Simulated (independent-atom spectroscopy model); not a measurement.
X-ray reflectivity of NbN / MoSe₂ / ZrO₂ / SiO₂

Simulated: specular X-ray reflectivity by Parratt recursion with Névot-Croce roughness and Henke factors; no beam divergence or background; θ is the grazing angle of incidence, not 2θ. Photon energy 10000 eV; layers from the top.

| layer | density (g/cm³) | thickness (nm) | roughness of its top (nm) |
| --- | --- | --- | --- |
| NbN | 7.36 | 1.95 | 0.15 |
| MoSe₂ | 6.15 | 21.3 | 0.65 |
| ZrO₂ | 4.84 | 20.1 | 0.43 |
| SiO₂ | 2.2 | substrate | 0.1 |

```tsv
θ (°)	log₁₀ R
0.07	-0.01
0.09	-0.01
0.11	-0.01
0.13	-0.02
0.15	-0.02
0.17	-0.02
0.19	-0.03
0.21	-0.04
0.23	-0.05
0.25	-0.08
0.27	-0.28
0.29	-0.58
0.31	-1.17
0.33	-0.88
0.35	-1.31
0.37	-1.28
0.39	-1.36
0.41	-1.98
0.43	-1.62
0.45	-1.48
0.47	-1.81
0.49	-2.07
0.51	-1.86
0.53	-2.02
0.55	-2.44
0.57	-2.10
0.59	-1.95
0.61	-2.21
0.63	-2.60
0.65	-2.37
0.67	-2.33
0.69	-2.65
0.71	-2.68
0.73	-2.39
0.75	-2.42
0.77	-2.80
0.79	-2.98
0.81	-2.69
0.83	-2.73
0.85	-3.05
0.87	-2.96
0.89	-2.73
0.91	-2.83
0.93	-3.27
0.95	-3.29
0.97	-2.99
0.99	-3.05
1.01	-3.38
1.03	-3.28
1.05	-3.07
1.07	-3.19
1.09	-3.67
1.11	-3.58
1.13	-3.27
1.15	-3.34
1.17	-3.69
1.19	-3.61
1.21	-3.38
1.23	-3.51
1.25	-4.00
```

The reflectivity stays below one half from 0.29° on. Away from its ends the grid shows 13 minima deeper than 0.02 in log₁₀ R, and log₁₀ R is -4.0 at 1.25°.
